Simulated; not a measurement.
Nb2C in space group P-3m1 (No. 164; Nb on 2d, C on 1a) under volume change, DFT-PBE with PAW potentials, shape and atoms relaxed at each volume.

| V (Å³/atom) | E − E(relaxed) (meV/atom) | P (GPa) |
|---|---|---|
| 12.900 | 92.7 | 25.25 |
| 13.326 | 39.0 | 15.52 |
| 13.751 | 9.2 | 7.14 |
| 14.176 | 0.0 | -0.01 |
| 14.602 | 8.3 | -6.08 |
| 15.027 | 31.5 | -11.23 |
| 15.452 | 67.2 | -15.56 |

Q: What does a third-order Birch–Murnaghan fit give for V₀, B₀ and B′?

A: V₀ = 14.18 Å³/atom, B₀ = 218 GPa, B′ = 4.3.

The workflow started from a Materials Project entry (that database holds measured and hypothetical structures alike); the Crystallography Open Database copy checked does not list it. Its standing as an ambient phase is unchecked. The cell was relaxed with PBE under the symmetry of its start; of distortions, only those at the zone centre were tested. The run is not spin-polarised.

Potentials: the later of the program's two PAW sets.
